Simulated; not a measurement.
The relaxed structure here is a generated cell of ZnAu: the first start was made by placing the elements on the sites of a structure type, and the end was not matched to a known phase here, so it may be hypothetical. Known forms of ZnAu include space group No. 221.

A relaxed cell of ZnAu (Fm-3m (No. 225)), relaxed on a k-mesh at least as fine as the one used below. Level of theory: PBE (plane waves to 420 eV, PAW, scalar-relativistic). Γ-centred k-mesh 11×11×11 on the run's cell (coarser than for final values), Fermi–Dirac smearing 0.05 eV.

```yaml
crystal:
  lattice:
    - [0.00000, 5.29387, 5.29387]
    - [2.64694, 2.64694, 5.29387]
    - [2.64694, 2.64694, 0.00000]
  atoms:
    - { symbol: Au, position: [0.00000, 0.00000, 0.00000] }
    - { symbol: Au, position: [0.50000, 0.00000, 0.00000] }
    - { symbol: Zn, position: [0.00000, 0.50000, 0.50000] }
    - { symbol: Zn, position: [0.50000, 0.50000, 0.50000] }
```

The atoms are displaced along an unstable phonon of this cell by (Å):

| atom | ux | uy | uz |
|---|---|---|---|
| Au1 | 0.000 | 0.000 | 0.124 |
| Au2 | 0.000 | 0.000 | -0.124 |
| Zn3 | 0.000 | 0.000 | 0.150 |
| Zn4 | 0.000 | 0.000 | -0.150 |

Question: What forces (eV/Å) and pressure result?

Answer: 
| atom | Fx | Fy | Fz |
|---|---|---|---|
| Au1 | 0.00 | 0.00 | 0.25 |
| Au2 | 0.00 | 0.00 | -0.25 |
| Zn3 | 0.00 | 0.00 | 0.09 |
| Zn4 | 0.00 | 0.00 | -0.09 |

Pressure -0.6 GPa.

The undisplaced cell is probably no minimum: from this displacement the run went on to P4/nmm (No. 129), 0.11 eV/atom below it.

No spin polarisation in the result.
